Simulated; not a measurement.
Nd2ScSi2:
```
Nd2ScSi2
1.0
    7.37282     0.00000     0.00000
    0.00000     7.37282     0.00000
    0.00000     0.00000     4.41977
Nd Sc Si
4 2 4
Direct
  0.17764   0.67764   0.50000
  0.82236   0.32236   0.50000
  0.32236   0.17764   0.50000
  0.67764   0.82236   0.50000
  0.50000   0.50000   0.00000
  0.00000   0.00000   0.00000
  0.88229   0.61771   0.00000
  0.11771   0.38229   0.00000
  0.38229   0.88229   0.00000
  0.61771   0.11771   0.00000
```
The run started spin-polarised and ended ferromagnetic, with 14.0 μB per cell.

Relaxed with r²SCAN. Special points in fractions of this cell's reciprocal vectors: Γ (0.000, 0.000, 0.000); X (0.000, 0.500, 0.000); M (0.500, 0.500, 0.000); Z (0.000, 0.000, 0.500); R (0.000, 0.500, 0.500); A (0.500, 0.500, 0.500).

### Question
List the band energies nearest the Fermi level at these points for r²SCAN (plane waves, PAW).

### Answer
In eV from the Fermi level; about four levels below and three above (degenerate sets whole), none deeper than 8.9 eV; points with the same levels are listed once.

| k | below | above |
|---|---|---|
| Γ ↑ | -0.21 -0.10 -0.10 -0.07 | 0.24 0.35 0.35 |
| X ↑ | -0.89 -0.89 -0.68 -0.68 | 0.21 0.21 0.24 0.24 |
| M ↑ | -0.24 -0.24 -0.14 -0.14 | 0.02 0.02 0.51 0.51 0.51 0.51 |
| Z ↑ | -1.22 -0.85 -0.01 -0.01 | 0.23 0.24 0.27 |
| R ↑ | -0.70 -0.70 -0.21 -0.21 | 0.19 0.19 0.35 0.35 |
| A ↑ | -0.90 -0.90 -0.43 -0.43 | 0.13 0.13 0.34 0.34 |
| Γ ↓ | -1.14 -1.14 -0.86 -0.19 | 0.17 0.46 0.54 0.54 |
| X ↓ | -0.95 -0.95 -0.64 -0.64 | 0.01 0.01 0.72 0.72 |
| M ↓ | -0.70 -0.70 -0.59 -0.59 | 0.50 0.50 0.52 0.52 |
| Z ↓ | -1.80 -1.80 -1.25 -1.15 -0.51 | 0.33 0.33 0.79 |
| R ↓ | -1.25 -1.25 -0.35 -0.35 | 0.63 0.63 0.67 0.67 |
| A ↓ | -1.28 -1.28 -0.55 -0.55 | 0.32 0.32 0.70 0.70 |

Space group P4/mbm. The workflow started from a Materials Project entry (that database holds measured and hypothetical structures alike); the Crystallography Open Database copy checked does not list it. Whether it is the stable phase at ambient conditions was not checked. The cell was relaxed with r²SCAN under the symmetry of its start; its stability against distortions is not shown here. Magnetic state: ferromagnetic, the only order run, not a proven ground state. The 4f shell is in the valence, and the state reached may lie above the lowest one. Other orbital occupations within this spin state were not tried. No Hubbard U is applied. Spin–orbit coupling is left out wherever it is not named.

Potentials: the later of the program's two PAW sets.
